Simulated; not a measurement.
Rb2O (anti-fluorite)

```
CELL_PARAMETERS angstrom
     -2.36408     2.36622     3.34483
      2.36408    -2.36622     3.34483
      2.36408     2.36622    -3.34483
ATOMIC_POSITIONS crystal
  Rb 0.25001 0.75001 0.50000
  Rb 0.74999 0.24999 0.50000
  O  0.00000 0.00000 0.00000
```

Equation-of-state scan: isotropic scaling of the cell above, V₀ being its volume. The atoms relax within the cell's symmetry.

Computed with PBEsol (plane waves to 420 eV, PAW, scalar-relativistic). k mesh 10×10×10 (Γ-centred), Fermi-Dirac smearing 0.05 eV. Energies are smeared free energies. Stress and pressure are positive under compression. Left out: 2 of 9 points, with atoms too close for the PAW data. Rb2O was relaxed with its symmetry unable to fall. The relaxation of Rb2O began in Pnnm and ended in this group. The zero of ΔE is the relaxed starting cell.

```
V (Å³/atom)  ΔE (meV/atom)
-----------  -------------
24.199                 2.0
24.573                 0.5
24.948                 0.0
25.322                 0.5
25.696                 1.8
26.070            withheld
26.444                 6.8
```

Task: Fit a third-order Birch-Murnaghan form (E₀, V₀, B₀, B₀′ free) to the given rows and predict ΔE at V = 26.070.

Result: Least squares on the 6 given rows: ΔE = E₀ + (9V₀B₀/16)·y²·[2 + (B₀′ − 4)y], y = (V₀/V)^(2/3) − 1, with V₀ = 24.945 Å³/atom, B₀ = 26.91 GPa (160.2 GPa = 1 eV/Å³; the term in eV is multiplied by 1000), B₀′ = 4.58, E₀ = 0.02 meV/atom; root-mean-square residual 0.01 meV/atom. At 26.070 the fit gives 3.9 meV/atom; the calculation gives 3.9 meV/atom, the same to the digits shown. For the pressure the fit gives -1.07 GPa against the computed -1.08 GPa.

(A scan under strain: stresses follow from slopes of the energy per volume, elastic moduli from its curvatures.)
